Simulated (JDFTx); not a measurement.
```yaml
surface: MoPt2(101), Mo outermost, slab composition Mo3Pt4
bulk: MoPt2, Immm, lattice of mp-952 (not re-optimised)
slab: 7 atoms in 7 planes, 1x1, 5.2 Å between the outermost planes
in-plane cell: 3.964 × 4.807 Å, 17.36 Å²
cell_height: 21.2 Å
sampling: 6×6×1 k mesh, Fermi smearing 0.01 Ha, no spin polarisation
```

Whether this polymorph is the ambient one wasn't checked.

Level of theory: PBE, GBRV ultrasoft potentials, plane waves to 20/100 Ha; code: a modified build of JDFTx. Vacuum. The outer atoms relax from bulk positions, keeping the cell's symmetry; the lattice is not PBE's own optimum in this code, and that strain can shift the moves by a few hundredths of an ångström. Input:

```
lattice \
  7.4911389197 -3.7455694598 0.0000000000 \
  0.0000000000 8.2754727902 0.0000000000 \
  0.0000000000 0.0000000000 40.0621938421
coords-type Lattice
ion Mo 0.4858431190 0.9716862390 -0.1234559230 1
ion Mo 0.5849681090 0.1699362180 0.0000000000 0
ion Mo 0.6840930990 0.3681861980 0.1234559230 1
ion Pt 0.1825545380 0.3651090770 -0.0818932520 1
ion Pt 0.8882566900 0.7765133800 -0.0415626710 0
ion Pt 0.2816795280 0.5633590560 0.0415626710 0
ion Pt 0.9873816800 0.9747633600 0.0818932520 1
ion-species pseudo/mo_pbe_v1.upf
ion-species pseudo/pt_pbe_v1.4.upf
elec-cutoff 20 100
elec-ex-corr gga-PBE
coulomb-interaction Slab 001
coulomb-truncation-embed 0 0 0
kpoint-folding 6 6 1
elec-smearing Fermi 0.01
lcao-params 10
elec-n-bands 68
electronic-scf nIterations 100 energyDiffThreshold 1e-07
ionic-minimize nIterations 10 energyDiffThreshold 1e-5 knormThreshold 4e-4
dump-name vac.$VAR
dump End State Ecomponents EigStats BandEigs Forces ElecDensity IonicPositions Fillings Kpoints Dtot
```

Problem. How far do the free atoms of the upper face move along the normal, and how much energy is released?

Solution. Mo (atom 3) -0.21 Å, Pt (atom 7) 0.15 Å (positive: outward). The free energy falls by 0.731 eV per cell, 337 mJ/m².
